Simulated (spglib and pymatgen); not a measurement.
Film: PbF2, Fm-3m (No. 225), a = b = c = 5.9159 Å, α = β = γ = 90.00°.

Substrate: InP, F-43m (No. 216), a = b = c = 5.9039 Å, α = β = γ = 90.00°; face (110).

Question: How well do low-index faces of PbF2 match InP (110)? Give a small common cell within about 3 % in length and 1 % in angle.

Answer: Several could match; the one computed here: lattice matching after Zur and McGill, cells up to 250 Å², about 3 % in length and 1 % in angle, strain as put on the film; geometry alone, chemistry at the interface ignored.

| film face | film meshes | substrate meshes | area (Å²) | side 1 (Å) | side 2 (Å) | angle (°) | strain 1 (%) | strain 2 (%) |
|---|---|---|---|---|---|---|---|---|
| (001) | 7 | 5 | 123.2 | 4.17 | 29.52 | 90.0 | -0.2 | +0.8 |
| (110) | 1 | 1 | 24.6 | 4.17 | 5.90 | 90.0 | -0.2 | -0.2 |
| (111) | 8 | 5 | 123.2 | 4.17 | 29.52 | 90.0 | -0.2 | +1.9 |
| (211) | 4 | 7 | 172.5 | 4.17 | 41.33 | 90.0 | -0.2 | +0.8 |

InP: Coordinates from mp-20351 of the Materials Project (computed, not measured).

Coordinates from mp-315 of the Materials Project (computed, not measured). Worked out with spglib and pymatgen to 0.01 Å.
